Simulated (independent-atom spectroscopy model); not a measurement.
## Li₃V₂O₄F₂: ion backscattering

Material: Li₃V₂O₄F₂, density 3.08 g/cm³ (from a DFT-relaxed cell). Simulated ion backscattering from a thin film (Rutherford cross sections with L'Ecuyer screening, mean atomic weights, no energy loss or resonances); ideal resolution, and atoms about as light as the ion give no peak.

Input settings:

```yaml
task: "rbs"
elements: ["Li", "V", "O", "F"]
counts: [3, 2, 4, 2]
density: 3.08   # g/cm^3
ion: "He"
ion_energy: 2.0   # MeV
scattering_angle: 170   # deg
```

Conditions: 2 MeV ⁴He ions, scattering angle 170°.

| energy (keV) | assignment | relative intensity | kinematic factor | cross section (b/sr) |
| --- | --- | --- | --- | --- |
| 147 | Li | 1.2 | 0.0733 | 0.00533 |
| 725 | O | 21.6 | 0.3625 | 0.0741 |
| 856 | F | 14.2 | 0.4278 | 0.0974 |
| 1463 | V | 100.0 | 0.7316 | 0.685 |

Problem. How do the shares of the listed intensity compare with the atomic fractions?

Solution. V: 73.0 % of the intensity, 18.2 % of the atoms; O: 15.8 % of the intensity, 36.4 % of the atoms; F: 10.4 % of the intensity, 18.2 % of the atoms; Li: 0.9 % of the intensity, 27.3 % of the atoms. The Rutherford cross section grows roughly as Z².
